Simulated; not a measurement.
Given:

Li2O:
Space group Fm-3m (No. 225); a = b = c = 4.626 Å, α = β = γ = 90.00°

```csv
atom,site,symmetry,x,y,z
Li,8c,-43m,0.2500,0.2500,0.2500
O,4a,m-3m,0.0000,0.0000,0.0000
```
(The calculation used a cell of 3 atoms; values per cell refer to that cell.)

This is the PBE-relaxed structure.

### Question
All from PBE (plane waves, PAW), unless another level is named. Estimate the smallest direct gap on the standard path.

### Answer
5.23 eV.

### Question
Next, the formation energy from the elements (no fitted shifts)?

### Answer
-1.83 eV/atom.

### Question
And the band gap?

### Answer
4.98 eV (indirect).

The cell was relaxed with PBE under the symmetry of its start. The references are the lowest solids computed at this level, not always the standard phases (solids in place of the gases).

Potentials: the later of the program's two PAW sets.
